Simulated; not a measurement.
Cs$_{2}$MnCl$_{4}$:
```
Cs2MnCl4
1.0
   -2.57196     2.57196     8.47571
    2.57196    -2.57196     8.47571
    2.57196     2.57196    -8.47571
Cs Mn Cl
2 1 4
Direct
  0.35666   0.35666   0.00000
  0.64334   0.64334   0.00000
  0.00000   0.00000   0.00000
  0.14854   0.14854   0.00000
  0.85146   0.85146   0.00000
  0.50000   0.00000   0.50000
  0.00000   0.50000   0.50000
```
The run started spin-polarised and ended ferromagnetic.

Relaxed with r²SCAN.

**Question.** Map the electron localisation function on the plane through (0.357, 0.357, 0.000) spanned by u = [1, 1, 0] and v = [1, -1, 0] in lattice vectors, from plane-wave PAW r²SCAN.

**Answer.** x is the fraction of u, y of v (the angle between them is 90°; rows are the nearest grid lines); atoms in the plane: Cs at (0.00, 0.00), Cs at (0.50, 0.50), Cs at (0.29, 0.00), Cs at (0.79, 0.50), Mn at (0.14, 0.50), Mn at (0.64, 0.00), Cl at (0.29, 0.50), Cl at (0.79, 0.00), Cl at (0.49, 0.00), Cl at (0.99, 0.50).
```
y \ x   0.000  0.100  0.175  0.275  0.375  0.450  0.550  0.625  0.725  0.825  0.900   1.00
------  -----  -----  -----  -----  -----  -----  -----  -----  -----  -----  -----  -----
1.00    0.000  0.194  0.033  0.000  0.297  0.860  0.841  0.819  0.655  0.819  0.046  0.000
0.917   0.708  0.043  0.014  0.752  0.190  0.855  0.760  0.462  0.533  0.878  0.032  0.708
0.833   0.826  0.015  0.018  0.814  0.034  0.634  0.289  0.073  0.129  0.705  0.012  0.826
0.778   0.116  0.022  0.027  0.107  0.007  0.066  0.027  0.049  0.020  0.081  0.004  0.116
0.694   0.465  0.044  0.053  0.414  0.040  0.259  0.138  0.026  0.048  0.380  0.012  0.465
0.611   0.876  0.094  0.154  0.866  0.203  0.865  0.849  0.012  0.735  0.894  0.036  0.876
0.528   0.371  0.344  0.587  0.587  0.326  0.885  0.894  0.007  0.891  0.794  0.057  0.371
0.472   0.371  0.344  0.587  0.587  0.326  0.885  0.894  0.007  0.891  0.794  0.057  0.371
0.389   0.876  0.094  0.154  0.866  0.203  0.865  0.849  0.012  0.735  0.894  0.036  0.876
0.306   0.465  0.044  0.053  0.414  0.040  0.259  0.138  0.026  0.048  0.380  0.012  0.465
0.222   0.116  0.022  0.027  0.107  0.007  0.066  0.027  0.049  0.020  0.081  0.004  0.116
0.167   0.826  0.015  0.018  0.814  0.034  0.634  0.289  0.073  0.129  0.705  0.012  0.826
0.0833  0.708  0.043  0.014  0.752  0.190  0.855  0.760  0.462  0.533  0.878  0.032  0.708
0.000   0.000  0.194  0.033  0.000  0.297  0.860  0.841  0.819  0.655  0.819  0.046  0.000
```

The density is the valence pseudo-density with augmentation charge, so density and ELF within about 1 Å of a nucleus are not all-electron values.

Space group I4/mmm. The first step of the workflow began from a Materials Project structure, measured or hypothetical; the Crystallography Open Database copy checked does not list it. Its standing as an ambient phase is unchecked. The r²SCAN relaxation kept the symmetry of its start; whether a distortion lowers the energy is not shown. Spin order of the final state: ferromagnetic, the only order run, not a proven ground state. The cell computed holds one magnetic atom, so no antiferromagnetic order was within reach. Other orbital occupations within this spin state were not tried. No Hubbard U is applied. Scalar-relativistic: spin–orbit coupling is off unless named, which matters more the heavier the elements.

Potentials: the later of the program's two PAW sets.
